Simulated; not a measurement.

Method: plane-wave DFT with PAW. The atoms stay where they are, in a cell that isn't relaxed at these levels; pressure is positive in compression.

```yaml
crystal:
  lattice:
    - [5.61720, 0.00000, 0.00000]
    - [-2.80860, 4.86464, 0.00000]
    - [0.00000, 0.00000, 5.18500]
  atoms:
    - { symbol: Zr, position: [0.33330, 0.00000, 0.00000] }
    - { symbol: Zr, position: [0.33330, 0.33330, 0.50000] }
    - { symbol: Zr, position: [0.00000, 0.33330, 0.00000] }
    - { symbol: Zr, position: [0.66670, 0.00000, 0.50000] }
    - { symbol: Zr, position: [0.66670, 0.66670, 0.00000] }
    - { symbol: Zr, position: [0.00000, 0.66670, 0.50000] }
    - { symbol: O, position: [0.33333, 0.66667, 0.25000] }
    - { symbol: O, position: [0.66667, 0.33333, 0.75000] }
```

* occupation rule: Gaussian smearing, 0.1 eV
* spin treatment: unpolarised

| functional | mesh | cutoff (eV) | gap on mesh (eV) | P (GPa) | largest force (eV/Å) |
| --- | --- | --- | --- | --- | --- |
| PBE | 6×6×8 | 420 | metal | 1.9 | 0.465 |
| LDA | 6×6×8 | 420 | metal | -6.9 | 0.656 |

Question: What do the runs give for PBEsol, r2SCAN?

Answer: They give:

```csv
functional,mesh,cutoff (eV),gap on mesh (eV),P (GPa),largest force (eV/Å)
PBEsol,6×6×8,420,metal,-3.2,0.576
r2SCAN,6×6×8,500,metal,1.3,0.567
```

Wall times with 8 atoms in the input: LDA single point, 9.2 s; PBEsol single point, 9.5 s; PBE single point, 15 s; r2SCAN single point, 21 s. They ran on 2 threads of Intel Xeon at 2.7 GHz. The times give a sense of scale, and aren't a controlled comparison. The hosts were shared, and the program was a development build.
